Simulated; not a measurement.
SiCO4 in space group I-4 (No. 82; Si on 2a, C on 2c, O on 8g) under volume change, DFT-r²SCAN with PAW potentials, shape and atoms relaxed at each volume.

```csv
V (Å³/atom),E − E(relaxed) (meV/atom),P (GPa),gap on the k-mesh (eV)
9.425,20.8,7.64,8.36
9.736,8.8,4.74,8.21
10.047,2.1,2.20,8.06
10.358,0.0,0.01,7.91
10.668,2.0,-1.99,7.78
10.979,7.6,-3.78,7.65
11.290,16.5,-5.35,7.53
```

Task: What does a third-order Birch–Murnaghan fit give for V₀, B₀ and B′?

Result: V₀ = 10.35 Å³/atom, B₀ = 70.5 GPa, B′ = 3.0.

Task: How does the gap respond to pressure near equilibrium?

Result: dE_g/d ln V ≈ -4.6 eV, so dE_g/dP = −(dE_g/d ln V)/B₀ ≈ 65 meV/GPa (for the gap sampled on this mesh).

The start of the workflow was typed in or built on a structure type; neither database checked (COD, Materials Project) lists it. Its standing as an ambient phase is unchecked. Symmetry was held in the r²SCAN relaxation; its stability against distortions is not shown here.

Potentials: the earlier of the program's two PAW sets. The files were generated under PBE; for other functionals the program regenerates the frozen cores, and for LDA and PBEsol the local potential too.
